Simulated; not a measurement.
CaF₂ (fluorite, Fm-3m) under volume change, the unnamed program at the r²SCAN level (PAW), scaled uniformly.

```csv
V (Å³/atom),E − E(relaxed) (meV/atom),P (GPa),gap on the k-mesh (eV)
12.203,36.1,10.45,8.64
12.605,15.1,6.37,8.43
13.007,3.6,2.92,8.24
13.409,0.0,0.00,8.05
13.812,3.2,-2.47,7.87
14.214,12.1,-4.57,7.71
14.616,25.9,-6.35,7.55
```

Problem. What does a third-order Birch–Murnaghan fit give for V₀, B₀ and B′?

Solution. V₀ = 13.41 Å³/atom, B₀ = 89.5 GPa, B′ = 4.5.

Problem. How does the gap respond to pressure near equilibrium?

Solution. dE_g/d ln V ≈ -6.0 eV, so dE_g/dP = −(dE_g/d ln V)/B₀ ≈ 68 meV/GPa (for the gap sampled on this mesh).

The r²SCAN relaxation kept the symmetry of its start.

Potentials: the later of the program's two PAW sets.
